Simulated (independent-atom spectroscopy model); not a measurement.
## X-ray reflectivity of Au / Bi₂Se₃ / Sn / LiNbO₃ / SiC

Model calculation of the specular X-ray reflectivity by Parratt recursion with Névot-Croce roughness and Henke factors; no beam divergence or background; θ is the grazing angle of incidence, not 2θ. Photon energy 10000 eV; layers from the top.

| layer | density (g/cm³) | thickness (nm) | roughness of its top (nm) |
| --- | --- | --- | --- |
| Au | 18.38 | 20.4 | 0.64 |
| Bi₂Se₃ | 6.17 | 15.2 | 0.97 |
| Sn | 6.77 | 31.1 | 0.32 |
| LiNbO₃ | 4.45 | 12 | 0.42 |
| SiC | 3.21 | substrate | 0.47 |

(θ (°), log₁₀ R): (0.060, -0.01), (0.070, -0.01), (0.080, -0.01), (0.090, -0.01), (0.100, -0.02), (0.110, -0.02), (0.120, -0.02), (0.130, -0.02), (0.140, -0.02), (0.150, -0.03), (0.160, -0.03), (0.170, -0.03), (0.180, -0.03), (0.190, -0.03), (0.200, -0.04), (0.210, -0.04), (0.220, -0.04), (0.230, -0.04), (0.240, -0.05), (0.250, -0.05), (0.260, -0.05), (0.270, -0.05), (0.280, -0.06), (0.290, -0.06), (0.300, -0.07), (0.310, -0.07), (0.320, -0.07), (0.330, -0.08), (0.340, -0.09), (0.350, -0.09), (0.360, -0.10), (0.370, -0.11), (0.380, -0.12), (0.390, -0.14), (0.400, -0.16), (0.410, -0.19), (0.420, -0.23), (0.430, -0.30), (0.440, -0.41), (0.450, -0.59)

The reflectivity stays below one half from 0.44° on. Away from its ends the grid shows no minima deeper than 0.02 in log₁₀ R, and log₁₀ R is -0.6 at 0.45°.
